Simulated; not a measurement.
## CmAs in the zincblende structure

Level of theory: DFT, r²SCAN, scalar-relativistic, collinear spin; plane waves to 500 eV with PAW datasets, Γ-centred 6×6×6 mesh, 0.05 eV Gaussian smearing. The datasets are the program's generated set soft_2.

```xyz
2
Lattice="0.0000 3.2874 3.2874 3.2874 0.0000 3.2874 3.2874 3.2874 0.0000" Properties=species:S:1:pos:R:3 pbc="T T T"
Cm    0.0000    0.0000    0.0000
As    1.6437    1.6437    1.6437
```

The start was a prototype's sites filled with these elements. The Crystallography Open Database lists the compound in space group Fm-3m (rock salt), so this is a trial structure.

The geometry is fixed. Moments are started on Cm in several ways. q is the propagation vector of an order in a doubled cell, in units of this cell's reciprocal vectors; doubled cells take an equivalent mesh or are counted from a ferromagnetic run in the same cell, unless said otherwise. Energies count from the first row, the state in which the cell was relaxed.

The starts:
- ferromagnetic
- no spin polarisation
- antiparallel, q = (0, 0, 1/2)
- antiparallel, q = (0, 1/2, 1/2)

**Question.** Which start ends lowest?

**Answer.** Lowest: antiparallel, q = (0, 1/2, 1/2), though «antiparallel, q = (0, 0, 1/2)» lies within 0.9 meV/atom, too near to part.

```json
{"start": "ferromagnetic", "largest typed moment (μB)": "7.45", "ΔE (meV/atom)": "0.0", "gap on the mesh (eV)": "1.40", "P (GPa)": "0.0", "final spin moments (μB)": "Cm 6.77; As -0.08"}
{"start": "no spin polarisation", "largest typed moment (μB)": "0.00", "ΔE (meV/atom)": "3047.6", "gap on the mesh (eV)": "metal", "P (GPa)": "-1.8", "final spin moments (μB)": "none"}
{"start": "antiparallel, q = (0, 0, 1/2)", "largest typed moment (μB)": "7.00", "ΔE (meV/atom)": "-0.7", "gap on the mesh (eV)": "1.74", "P (GPa)": "0.0", "final spin moments (μB)": "Cm 6.79, -6.79"}
{"start": "antiparallel, q = (0, 1/2, 1/2)", "largest typed moment (μB)": "7.00", "ΔE (meV/atom)": "-1.6", "gap on the mesh (eV)": "1.47", "P (GPa)": "0.0", "final spin moments (μB)": "Cm 6.79, -6.79"}
```

The program warned that a state may lie lower still than the lowest row, perhaps of another order.

The row without spin polarisation prices the pairing of the open shell's electrons, not a magnetic ordering energy.

Only orders that fit these small cells were tried, so the real crystal's order may be another.

Hund's first rule gives Cm³⁺ with 7 f electrons 7 unpaired spins, a spin moment of 7 μB; the run has 6.79 μB on Cm (atomic spheres) and 7.11 f electrons on orthogonalised orbitals. The moment is close to the ion's, so in this run the shell is localised and nearly fully polarised.

Semilocal functionals without a U place occupied f levels too high and empty ones too low, so gaps that touch them come out too small. Scalar-relativistic only: spin–orbit splittings of the heavy atoms' levels are missing. The run wasn't fully tested for a lower electronic state. Site moments are of spin, integrated over atomic spheres.

Run times: 6 of the runs behind this (inputs of 2 to 4 atoms) took 11 to 38 s of wall time each (median 24 s), on 2 threads (processor not recorded). The program was a development build.
